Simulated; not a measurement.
FeSi (CsCl type, Pm-3m) at seven volumes, the unnamed program at the PBE level (PAW), scaled uniformly. One row is withheld.

| V (Å³/atom) | P (GPa) |
|---|---|
| 9.556 | ? |
| 9.871 | 16.87 |
| 10.187 | 7.68 |
| 10.502 | 0.00 |
| 10.817 | -6.36 |
| 11.132 | -12.14 |
| 11.447 | -16.70 |

Q: Fit the shown pressures and predict the withheld one.

A: P = (3/2)B₀(x^(7/2) − x^(5/2))[1 + (3/4)(B′ − 4)(x − 1)] with x = (V₀/V)^(2/3). Least squares on the six rows gives V₀ = 10.503 Å³/atom, B₀ = 236 GPa, B′ = 4.51. At V = 9.556, x = 1.0650 and P = 27.61 GPa. The run itself gave 27.51 GPa.

The cell is a constructed one: a structure type filled with these elements; neither database checked (COD, Materials Project) lists it. COD files the formula under space group No. 198, so this cell is another polymorph or a model. Whether it is the stable phase at ambient conditions was not checked. The cell was relaxed with PBE under the symmetry of its start; its stability against distortions is not shown here. The workflow began spin-polarised and lost its moments. The cell computed holds one magnetic atom, so no antiferromagnetic order was within reach.

Potentials: the later of the program's two PAW sets.
